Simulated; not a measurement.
**Data sheet: ReTe₂ (DFT)**

ReTe2:
```xyz
3
Lattice="1.6926 0.9772 6.9057 -1.6926 0.9772 6.9057 0.0000 -1.9545 6.9057" Properties=species:S:1:pos:R:3 pbc="T T T"
Re     0.0000     0.0000     0.0000
Te     0.0000     0.0000     5.0173
Te     0.0000     0.0000    15.6999
```

Space group R-3m (No. 166); conventional cell a = 3.385 Å, b = 3.385 Å, c = 20.717 Å, α = 90.00°, β = 90.00°, γ = 120.00°.

Method: plane-wave PAW PBE+D3(BJ). Geometry: relaxed at this level of theory. Other levels are named where they apply.

**Cell and energy**

- Volume per atom: 22.85 Å³
- Density: 10.69 g/cm³
- Formation energy from the elements (no fitted shifts): 0.29 eV/atom

**Electronic structure**

* **Electronic character**: metallic (no gap)
* **Density of states at the Fermi level**: 0.65 states/eV per atom (mean over ±0.08 eV)

**Mechanics**

- Bulk modulus (Birch–Murnaghan fit): 551 kbar
- Pressure derivative B′: 8.8

A made-up cell: these elements were put on the sites of a structure type; neither database checked (COD, Materials Project) lists it. Its standing as an ambient phase is unchecked. The cell was relaxed with PBE+D3(BJ) under the symmetry of its start; whether a distortion lowers the energy is not shown. No spin polarisation was allowed. With an odd number of electrons in the cell and no spin polarisation, the count alone makes it a metal. The references are the lowest solids computed at this level, not always the standard phases. Scalar-relativistic: spin–orbit coupling is off unless named, which matters more the heavier the elements.

Potentials: the later of the program's two PAW sets.
